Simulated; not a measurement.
BaF2 (fluorite, Fm-3m) under volume change, the unnamed program at the PBEsol level (PAW), scaled uniformly.

| V (Å³/atom) | E − E(relaxed) (meV/atom) | P (GPa) | gap on the k-mesh (eV) |
|---|---|---|---|
| 17.535 | 36.0 | 7.29 | 7.21 |
| 18.113 | 15.0 | 4.42 | 7.08 |
| 18.691 | 3.5 | 2.01 | 6.95 |
| 19.269 | 0.0 | -0.01 | 6.83 |
| 19.847 | ___ | ___ | ___ |
| 20.425 | ___ | ___ | ___ |
| 21.003 | 25.5 | -4.33 | 6.47 |

Task: What belongs in the gaps?

Result: 
- 19.847, E − E(relaxed) (meV/atom): 3.2
- 19.847, P (GPa): -1.71
- 19.847, gap on the k-mesh (eV): 6.70
- 20.425, E − E(relaxed) (meV/atom): 12.0
- 20.425, P (GPa): -3.14
- 20.425, gap on the k-mesh (eV): 6.58

Task: What does a third-order Birch–Murnaghan fit give for V₀, B₀ and B′?

Result: V₀ = 19.27 Å³/atom, B₀ = 61.7 GPa, B′ = 4.8.

Task: How does the gap respond to pressure near equilibrium?

Result: dE_g/d ln V ≈ -4.1 eV, so dE_g/dP = −(dE_g/d ln V)/B₀ ≈ 67 meV/GPa (for the gap sampled on this mesh).

The PBEsol relaxation kept the symmetry of its start. Scalar-relativistic: spin–orbit coupling is off unless named, which matters more the heavier the elements.

Potentials: the later of the program's two PAW sets.
